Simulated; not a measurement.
CsCl-type PaFe

The computed numbers are results of PBE with spin–orbit coupling (two-component spinors) in a plane-wave PAW code at 420 eV, 10×10×10 k-mesh, Gaussian smearing of 0.05 eV. The datasets are the program's generated set soft_2.

```xyz
2
Lattice="3.3160 0.0000 0.0000 0.0000 3.3160 0.0000 0.0000 0.0000 3.3160" Properties=species:S:1:pos:R:3 pbc="T T T"
Pa    0.0000    0.0000    0.0000
Fe    1.6580    1.6580    1.6580
```

This is a trial structure made by placing the elements on a prototype's sites, so it needn't be the stable form.

Starting moments (μB, in the order of the atoms): -2.0, 2.5. Spin axis [001].

The run ends ferrimagnetic, with site spin moments Pa -0.32; Fe 0.83 μB.

The pressure at this geometry is 0.2 GPa.

Which orbitals carry the states at the Fermi level, and how many states are there?

Within 0.1 eV of it: Pa 5f 48 %, Fe 3d 25 %, Pa 6d 22 % (shares among the projected shells; no valence p shell of Pa is among them; no valence p shell of Fe is among them). The density of states at the Fermi level is about 3.5 states/eV per cell, averaged over 0.3 eV.

Density of states (tetrahedra, averaged over 0.5 eV; states/eV per cell of 2 atoms; energy in eV from the Fermi level; projections on Löwdin-orthogonalised atomic orbitals, summed over sites):

```tsv
E	total	Fe 3d	Pa 5f j=7/2	Pa 5f j=5/2	Pa 6d	Pa 7s
-5.60	0.1	0.0	0.0	0.0	0.0	0.0
-5.10	0.1	0.0	0.0	0.0	0.0	0.1
-4.60	0.4	0.1	0.0	0.0	0.2	0.1
-4.10	0.9	0.1	0.0	0.0	0.4	0.1
-3.60	2.0	0.5	0.0	0.0	0.9	0.2
-3.10	2.3	0.9	0.1	0.1	0.8	0.2
-2.60	3.3	1.6	0.2	0.1	1.3	0.1
-2.10	2.9	1.8	0.1	0.1	0.7	0.0
-1.60	4.3	3.1	0.2	0.2	0.6	0.1
-1.10	4.8	3.5	0.3	0.4	0.4	0.0
-0.60	2.9	1.7	0.3	0.4	0.3	0.0
-0.10	3.1	0.9	0.5	0.8	0.7	0.1
0.40	4.5	1.0	0.8	1.9	0.7	0.1
0.90	4.9	0.8	1.1	2.3	0.6	0.1
1.40	8.4	1.3	2.8	3.1	1.0	0.0
1.90	6.9	1.0	3.7	1.3	0.8	0.0
2.40	5.9	0.5	3.7	0.6	0.7	0.1
```

Of the 1.66 f electrons on Pa, 0.88 have j = 5/2 and 0.78 have j = 7/2, a share of 53 % in j = 5/2. Without spin–orbit coupling the share would be 6/14 = 43 %, in the jj limit 100 %, so the shell stands 17 % of the way to jj coupling.

Site moments are of spin, integrated over Gaussian weights of 0.5 Å, which gives about a tenth less on f atoms than spheres do.

On the Pa 5f shell the spin moment is 0.34 μB and the orbital moment 0.10 μB, opposed to it, 0.24 μB net (projected on atomic orbitals, along the moments' axis).

Time and hardware: of two timed runs behind this (inputs of 2 atoms), the shorter needed 20 s of wall time and the longer 1.8 min, on 2 threads (processor not recorded). Of these: PBE single point with spin-orbit coupling, 1.8 min. The program was a development build.
